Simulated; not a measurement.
BiTeBr in space group P3m1 (No. 156; Bi on 1a, Te on 1b, Br on 1c) at seven volumes, r²SCAN+D4 (plane waves, PAW), shape and atoms relaxed at each. One row is withheld.

```tsv
V (Å³/atom)	P (GPa)	gap on the k-mesh (eV)
32.381	2.65	1.34
33.448	1.52	1.38
34.516	0.64	1.44
35.583	0.00	1.50
36.651	-0.45	1.57
37.718	?	?
38.786	-0.88	1.66
```

**Question.** Fit the shown pressures and predict the withheld one.

**Answer.** Third-order Birch–Murnaghan: P = (3/2)B₀(x^(7/2) − x^(5/2))[1 + (3/4)(B′ − 4)(x − 1)] with x = (V₀/V)^(2/3). Least squares on the six rows gives V₀ = 35.598 Å³/atom, B₀ = 17.37 GPa, B′ = 10.96. At V = 37.718, x = 0.9622 and P = -0.72 GPa. The run itself gave -0.73 GPa.

**Question.** Do the same for the gap.

**Answer.** A parabola in y = ln(V/V₀) gives E_g = 1.50 + (1.8)y + (1)y² eV; at y = 0.0578 that is 1.61 eV. The run gave 1.64 eV.

The workflow started from a Materials Project entry (that database holds measured and hypothetical structures alike); the Crystallography Open Database copy checked does not list it. With Te and Br taken as one species the cell has the higher symmetry P-3m1, so it may be an ordered model of a mixed-site phase. Whether it is the stable phase at ambient conditions was not checked. The r²SCAN+D4 relaxation kept the symmetry of its start; its stability against distortions is not shown here. Scalar-relativistic: spin–orbit coupling is off unless named, which matters more the heavier the elements.

Potentials: the later of the program's two PAW sets.
